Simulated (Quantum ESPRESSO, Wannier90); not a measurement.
# SnS₂ monolayer: Wannier90 run

```
begin unit_cell_cart
ang
    3.6758497919    0.0000000000    0.0000000000
   -1.8379248960    3.1833793003    0.0000000000
    0.0000000000    0.0000000000   16.9219867495
end unit_cell_cart
begin atoms_frac
Sn   0.3333333333 -0.3333333333  0.0000109375
S    0.0000000000  0.0000000000 -0.0863369885
S   -0.3333333333  0.3333333333  0.0863369885
end atoms_frac
```

Structure: Materials Project mp-9984, symmetrised, not relaxed again. Computed values, not measurements, from PBEsol: Quantum ESPRESSO (norm-conserving PseudoDojo potentials, cutoff 58 Ry, no spin polarisation, no spin-orbit coupling) on a Γ-centred 12×12×1 mesh, then Wannier90. Density: 12×12×1 mesh, cold smearing 0.01 Ry. The layer is cut from the bulk entry, unrelaxed, and repeats every 16.9 Å along c. Spin-orbit coupling is left out although heavy elements are present.

A tight-binding model is made by disentanglement and projection with no localisation steps (num_iter = 0), so the 12 orbitals stay atom-like: hydrogen-like Sn: s;p; S: s;p, axes along x, y, z; frozen window up to 3.05 eV relative to the valence-band maximum. It follows pw.x to 0.6 meV rms for states up to 2.6 eV relative to the valence-band maximum. Matrix elements depend on this choice of orbitals and windows.

Task: What are the on-site energies relative to the valence-band maximum, and how fast do the hoppings decay?

Result: 
```json
[
 {"atom": "Sn1", "orbitals": "s", "energy (eV)": "-3.30"},
 {"atom": "Sn1", "orbitals": "pz", "energy (eV)": "3.46"},
 {"atom": "Sn1", "orbitals": "px py", "energy (eV)": "3.16"},
 {"atom": "S2", "orbitals": "s", "energy (eV)": "-10.30"},
 {"atom": "S2", "orbitals": "pz px py", "energy (eV)": "-0.45"},
 {"atom": "S3", "orbitals": "s", "energy (eV)": "-10.30"},
 {"atom": "S3", "orbitals": "pz px py", "energy (eV)": "-0.45"}
]
```

```
distance of the centres (Å)  largest modulus (eV)
---------------------------  --------------------
2–3                                           1.6
3–4                                          0.55
4–5                                         0.031
5–6                                          0.21
6–7                                         0.022
7–8                                         0.060
8–9                                         0.032
9–10                                        0.012
10–11                                      0.0019
11–12                                      0.0052
12–13                                      0.0021
```
